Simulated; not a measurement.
The relaxed structure here is a generated cell of Zr: the first start was made by placing the elements on the sites of a structure type, and the end was not matched to a known phase here, so it may be hypothetical. Known forms of Zr include space group No. 194.

The end point of a relaxation of Zr. Computed with PBE (plane waves to 420 eV, PAW, scalar-relativistic).

```xyz
8
Lattice="5.6866 0.0000 0.0000 0.0000 5.6866 0.0000 0.0000 0.0000 5.6866" Properties=species:S:1:pos:R:3 pbc="T T T"
Zr     1.4216     0.0000     2.8433
Zr     4.2649     0.0000     2.8433
Zr     0.0000     2.8433     1.4216
Zr     0.0000     2.8433     4.2649
Zr     2.8433     1.4216     0.0000
Zr     2.8433     4.2649     0.0000
Zr     0.0000     0.0000     0.0000
Zr     2.8433     2.8433     2.8433
```

Q: Determine the symmetry and give the standard cell with its independent sites.

A: Space group Pm-3n (No. 223); a = 5.6866 Å, b = 5.6866 Å, c = 5.6866 Å, α = 90.00°, β = 90.00°, γ = 90.00°

| atom | site | symmetry | x | y | z |
|---|---|---|---|---|---|
| Zr | 6c | -4m.2 | 0.0000 | 0.5000 | 0.2500 |
| Zr | 2a | m-3. | 0.0000 | 0.0000 | 0.0000 |

Q: Give the shortest distances between elements (the closest pairs, up to four, under 3.6 Å).

A: Zr–Zr 2.84 Å.

| Quantity | Result |
|---|---|
| Volume per atom | 22.99 Å³ |
| Density | 6.59 g/cm³ |
| Band gap | no gap (metallic) |
| Density of states at the Fermi level | about 2.0 states/eV/atom (0.05 eV Fermi–Dirac broadening, 8×8×8 k-mesh) |

No spin polarisation in the result.

The run could not lower the symmetry of its start; a shaken copy of this end point relaxes with PBE to R32 (No. 155), 0.05 eV/atom lower.
